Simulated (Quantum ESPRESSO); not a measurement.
Cl in BaLiF₃: quadrupolar couplings

Host, cell and atoms relaxed with PBE and no dispersion term (field gradients by the PAW reconstruction of the field gradient on a scalar-relativistic PBE ground state (a modified build of Quantum ESPRESSO, JTH datasets), 22.5 Ha, k-mesh 6×6×6 through Γ):

| site | site symmetry | Vzz (a.u.) | η_Q | ∣C_Q∣ (MHz) |
|---|---|---|---|---|
| Ba (atom 1) | m-3m | 0 | – | 0 (¹³⁷Ba) |
| Li (atom 2) | m-3m | 0 | – | 0 (⁷Li) |
| F (atoms 3, 4, 5) | 4/mmm | -0.081 | 0.00 | – |

Its cell: a = 4.0484 Å, b = 4.0484 Å, c = 4.0484 Å, α = 90.00°, β = 90.00°, γ = 90.00°.

Changed cell (atom 3 is the new one; 25 Ha, k-mesh 6×6×6 through Γ):

```yaml
crystal:
  lattice:
    - [4.50343, 0.00000, 0.00000]
    - [0.00000, 4.36190, 0.00000]
    - [0.00000, 0.00000, 4.36190]
  atoms:
    - { symbol: Ba, position: [0.00000, 0.00000, 0.00000] }
    - { symbol: Li, position: [0.50000, 0.50000, 0.50000] }
    - { symbol: Cl, position: [0.00000, 0.50000, 0.50000] }
    - { symbol: F, position: [0.50000, 0.00000, 0.50000] }
    - { symbol: F, position: [0.50000, 0.50000, 0.00000] }
```
The cell was made here from a computed Materials Project entry: one of 3 F replaced by Cl, cell and atoms relaxed (PBE without dispersion, pw.x of Quantum ESPRESSO, symmetry kept). The parent is BaLiF3 in Pm-3m; whether this form has been observed was not checked. The swapped cell is a model, not a known phase. Stability against distortions was not tested.

Quadrupole moments taken as inputs (sizes, barn, from the tables of PySCF and pymatgen): ¹³⁷Ba 0.245, ⁷Li 0.0401, ³⁵Cl 0.0817.

Convention: |Vzz| is the largest principal value, η_Q = (Vxx − Vyy)/Vzz, |C_Q| = |eQVzz/h|. Cores are frozen. Against all-electron runs on small test molecules, this scheme's |Vzz| missed by −3 to −9 % on Cl, −6 to +4 % (−29 % in KF) on F. Ba had no test against all-electron runs. Spin–orbit coupling is left out, a limit on Ba.

Problem. What do the sites of the changed cell show?

Solution. 
| site | distance to atom 3 (Å) | Vzz (a.u.) | η_Q | ∣C_Q∣ (MHz) |
|---|---|---|---|---|
| Ba (atom 1) | 3.08 | 0.433 | 0.00 | 24.9 |
| Li (atom 2) | 2.25 | under 0.02 | – | under 0.19 |
| Cl (atom 3) | – | -0.266 | 0.00 | 5.11 |
| F (atoms 4, 5) | 3.13 | -0.064 | 0.02 | – |
The swap repeats in every cell, so this is an ordered compound and not a dilute impurity.
